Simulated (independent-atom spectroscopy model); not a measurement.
**X-ray fluorescence of BPd₆**

Material: BPd₆, density 10.947 g/cm³ (from a DFT-relaxed cell). Calculated with the Sherman equation for a thick sample under monochromatic light: primary fluorescence only, ideal detector. Only a fixed set of main lines is modelled (Kα, Kβ; from Sc Lℓ, Lη, Lα, Lβ1-4,6,15, Lγ1-3; from Gd Mα and Mβ, which are rough), and Siegbahn partners within 80 eV are merged at their weighted mean. Lines under 1 keV or 0.3 % are left out.

Conditions: 17.479 keV photons, incidence 30°, take-off 60° from the surface.

| energy (keV) | assignment | relative intensity | depth (μm) |
| --- | --- | --- | --- |
| 2.503 | Pd Lℓ | 2.8 | 1.0 |
| 2.660 | Pd Lη | 0.95 | 1.2 |
| 2.838 | Pd Lα1,2 | 100.0 | 1.4 |
| 2.990 | Pd Lβ1 | 41.5 | 1.5 |
| 3.062 | Pd Lβ3,4 | 23.2 | 1.6 |
| 3.087 | Pd Lβ6 | 0.84 | 1.7 |
| 3.172 | Pd Lβ2,15 | 10.5 | 1.8 |
| 3.329 | Pd Lγ1 | 1.4 | 0.64 |
| 3.553 | Pd Lγ2,3 | 1.4 | 0.55 |

The depth is the 1/e sampling depth of each line in this geometry.

No peak is listed for B: its lines are not excited, lie outside the range or fall under the cut.
